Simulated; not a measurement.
YN (rock salt)

```xyz
4
Lattice="0.0000 4.9058 4.9058 2.4529 0.0000 2.4529 2.4529 2.4529 0.0000" Properties=species:S:1:pos:R:3 pbc="T T T"
N      0.0000     0.0000     0.0000
N      2.4529     4.9058     2.4529
Y      2.4529     2.4529     2.4529
Y      2.4529     4.9058     4.9058
```

The atoms are displaced by Q × the pattern below (from a DFPT mode at L = (0.5, 0.0, 0.0), largest move 1; Q in Å), at fixed cell. It is one choice among 2 degenerate patterns. (q is in reciprocal vectors of the primitive cell; the cell shown is doubled to hold the pattern.)

```json
[
 {"atom": "Y3", "x": "-0.285", "y": "0.520", "z": "-0.805"},
 {"atom": "Y4", "x": "0.285", "y": "-0.520", "z": "0.805"}
]
```

Atoms not listed stay in place.

The numbers are results of PBE (plane waves to 420 eV, PAW, scalar-relativistic), not measurements. k mesh 6×12×12 (Γ-centred), Fermi-Dirac smearing 0.05 eV. E stands for the smeared free energy. YN is run without spin polarisation. YN was relaxed with its symmetry unable to fall. The zero of ΔE is the undisplaced structure.

```csv
Q (Å),ΔE (meV/cell)
-0.1000,withheld
-0.0833,40.2
-0.0667,25.7
-0.0500,14.5
-0.0333,6.4
-0.0167,1.6
0.0000,0.0
0.0167,1.6
0.0333,6.4
0.0500,14.5
0.0667,25.7
0.0833,40.2
0.1000,withheld
```

Problem. Fit an even polynomial form (powers 2, 4) to the given rows and predict ΔE at Q = 0.1000.

Solution. Least squares on the 11 given rows: ΔE = (5775)·Q² + (2384)·Q⁴, in meV/cell with Q in Å; root-mean-square residual 0.03 meV/cell. At 0.1000 the fit gives 58.0 meV/cell; the calculation gives 58.0 meV/cell, the same to the digits shown. The quadratic term alone would give 57.8 meV/cell.

(A displaced cell: forces are minus the slopes of the energy, force constants its curvatures, and phonons follow from these.)
